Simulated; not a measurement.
Y₂CS₂:
```yaml
crystal:
  lattice:
    - [3.88190, 0.00000, 0.00000]
    - [-1.94095, 3.36182, 0.00000]
    - [0.00000, 0.00000, 38.00000]
  atoms:
    - { symbol: S, position: [0.33333, 0.66667, 0.42622] }
    - { symbol: Y, position: [0.66667, 0.33333, 0.46223] }
    - { symbol: C, position: [0.00000, 0.00000, 0.50000] }
    - { symbol: Y, position: [0.33333, 0.66667, 0.53777] }
    - { symbol: S, position: [0.66667, 0.33333, 0.57378] }
```
The layer is periodic in x and y and isolated along z.

Relaxed with r²SCAN+D4. Special points in fractions of this cell's reciprocal vectors: Γ (0.000, 0.000, 0.000); M (0.500, 0.000, 0.000); K (0.333, 0.333, 0.000).

List the band energies nearest the Fermi level at these points for plane-wave PAW r²SCAN+D4.

In eV from the Fermi level; about four levels below and three above (degenerate sets whole), none deeper than 8.9 eV; points with the same levels are listed once.

| k | below | above |
|---|---|---|
| Γ | -1.78 -1.78 -1.70 -1.19 -1.19 | 0.57 0.69 0.69 |
| M | -1.40 -1.21 -0.77 -0.08 | 0.09 2.54 4.73 |
| K | -1.31 -1.31 -0.55 -0.55 -0.49 | 4.38 4.38 4.61 |

Space group P-3m1 (M2XT2 MXene (fcc sites)-type). The layer was typed in or built on a layer type; whether it exists free-standing was not checked. The r²SCAN+D4 relaxation kept the symmetry of its start; whether a distortion lowers the energy is not shown. No spin polarisation was allowed. Spin–orbit coupling is left out wherever it is not named.

Potentials: the later of the program's two PAW sets.
